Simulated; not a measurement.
A starting guess for C:

```yaml
crystal:
  lattice:
    - [4.79201, 0.00000, 0.00000]
    - [0.00000, 4.79201, 0.00000]
    - [0.00000, 0.00000, 4.79201]
  atoms:
    - { symbol: C, position: [0.00000, 0.00000, 0.00000] }
    - { symbol: C, position: [0.50000, 0.50000, 0.50000] }
    - { symbol: C, position: [0.17711, 0.17711, 0.17711] }
    - { symbol: C, position: [0.32289, 0.32289, 0.32289] }
    - { symbol: C, position: [0.17711, 0.82289, 0.82289] }
    - { symbol: C, position: [0.32289, 0.67711, 0.67711] }
    - { symbol: C, position: [0.82289, 0.17711, 0.82289] }
    - { symbol: C, position: [0.67711, 0.32289, 0.67711] }
    - { symbol: C, position: [0.82289, 0.82289, 0.17711] }
    - { symbol: C, position: [0.67711, 0.67711, 0.32289] }
```

### Question
What pressure and largest force component does plane-wave PAW r²SCAN find here?

### Answer
0.2 GPa and 0.86 eV/Å.

### Question
Cell and atoms are relaxed under the start's symmetry. What changes?

### Answer
The volume grows by 1.0 % and the energy changes by -4 meV/atom; space group Pn-3m. Structure at the end of this first relaxation, on a coarse k-mesh:
```yaml
crystal:
  lattice:
    - [4.80855, 0.00000, 0.00000]
    - [0.00000, 4.80855, 0.00000]
    - [0.00000, 0.00000, 4.80855]
  atoms:
    - { symbol: C, position: [0.00000, 0.00000, 0.00000] }
    - { symbol: C, position: [0.50000, 0.50000, 0.50000] }
    - { symbol: C, position: [0.17798, 0.17798, 0.17798] }
    - { symbol: C, position: [0.32202, 0.32202, 0.32202] }
    - { symbol: C, position: [0.17798, 0.82202, 0.82202] }
    - { symbol: C, position: [0.32202, 0.67798, 0.67798] }
    - { symbol: C, position: [0.82202, 0.17798, 0.82202] }
    - { symbol: C, position: [0.67798, 0.32202, 0.67798] }
    - { symbol: C, position: [0.82202, 0.82202, 0.17798] }
    - { symbol: C, position: [0.67798, 0.67798, 0.32202] }
```

The start of the workflow was typed in or built on a structure type; neither database checked (COD, Materials Project) lists it. It is not the phase usual at ambient conditions (space group No. 194, 227). Symmetry was held in the r²SCAN relaxation; its stability against distortions is not shown here.

Potentials: the earlier of the program's two PAW sets. The files were generated under PBE; for other functionals the program regenerates the frozen cores, and for LDA and PBEsol the local potential too.
